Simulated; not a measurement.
Starting cell, MgF2 (space group Pa-3):

```
CELL_PARAMETERS angstrom
      4.86783     0.00000     0.00000
      0.00000     4.86783     0.00000
      0.00000     0.00000     4.86783
ATOMIC_POSITIONS crystal
  Mg 0.00000 0.50000 0.50000
  Mg 0.50000 0.50000 0.00000
  Mg 0.50000 0.00000 0.50000
  Mg 0.00000 0.00000 0.00000
  F  0.34103 0.15897 0.84103
  F  0.65897 0.84103 0.15897
  F  0.15897 0.84103 0.34103
  F  0.84103 0.15897 0.65897
  F  0.84103 0.34103 0.15897
  F  0.15897 0.65897 0.84103
  F  0.65897 0.65897 0.65897
  F  0.34103 0.34103 0.34103
```

The atoms are displaced by Q × the pattern below (from a DFPT mode at Γ, largest move 1; Q in Å), at fixed cell.

| atom | x | y | z |
|---|---|---|---|
| Mg1 | -0.577 | 0.577 | -0.577 |
| Mg2 | 0.577 | -0.577 | -0.577 |
| Mg3 | -0.577 | -0.577 | 0.577 |
| Mg4 | 0.577 | 0.577 | 0.577 |
| F5 | 0.510 | -0.510 | 0.510 |
| F6 | 0.510 | -0.510 | 0.510 |
| F7 | -0.510 | 0.510 | 0.510 |
| F8 | -0.510 | 0.510 | 0.510 |
| F9 | 0.510 | 0.510 | -0.510 |
| F10 | 0.510 | 0.510 | -0.510 |
| F11 | -0.510 | -0.510 | -0.510 |
| F12 | -0.510 | -0.510 | -0.510 |

Calculation: LDA (plane waves to 420 eV, PAW, scalar-relativistic). k mesh 6×6×6 (Γ-centred), Fermi-Dirac smearing 0.05 eV. Energies are smeared free energies. MgF2 was relaxed with its symmetry unable to fall. This structure of MgF2 comes from the Materials Project and wasn't matched to a measured cell, so whether it has been observed is unchecked; the measured ambient cells at hand have space group No. 136. The zero of ΔE is the undisplaced structure.

```
Q (Å)   ΔE (meV/cell)
------  -------------
-0.280           1751
-0.187            801
-0.093            204
0.000               0
0.093             204
0.187             801
0.280            1751
```

Question: Which DFPT wavenumber at Γ belongs to this mode?
(A) 117 cm⁻¹
(B) 437 cm⁻¹
(C) 244 cm⁻¹
(D) 380 cm⁻¹

Answer: C, 244 cm⁻¹. The curvature of the scan gives 244 cm⁻¹

(A displaced cell: forces are minus the slopes of the energy, force constants its curvatures, and phonons follow from these.)
